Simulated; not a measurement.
CdSe$_{2}$ in space group Pa-3 (No. 205; Cd on 4a, Se on 8c) at seven volumes, DFT-r²SCAN with PAW potentials, atoms relaxed in a fixed cubic cell at each. One row is withheld.

| V (Å³/atom) | P (GPa) |
|---|---|
| 22.599 | 6.72 |
| 23.344 | 4.09 |
| 24.089 | 1.86 |
| 24.834 | 0.00 |
| 25.579 | -1.55 |
| 26.324 | -2.86 |
| 27.069 | ? |

Fit the shown pressures and predict the withheld one.

Third-order Birch–Murnaghan: P = (3/2)B₀(x^(7/2) − x^(5/2))[1 + (3/4)(B′ − 4)(x − 1)] with x = (V₀/V)^(2/3). Least squares on the six rows gives V₀ = 24.837 Å³/atom, B₀ = 56.62 GPa, B′ = 4.85. At V = 27.069, x = 0.9442 and P = -3.96 GPa. The run itself gave -3.94 GPa.

The workflow started from a Materials Project entry (that database holds measured and hypothetical structures alike); the Crystallography Open Database copy checked does not list it. Whether it is the stable phase at ambient conditions was not checked. The r²SCAN relaxation kept the symmetry of its start; whether a distortion lowers the energy is not shown.

Potentials: the later of the program's two PAW sets.
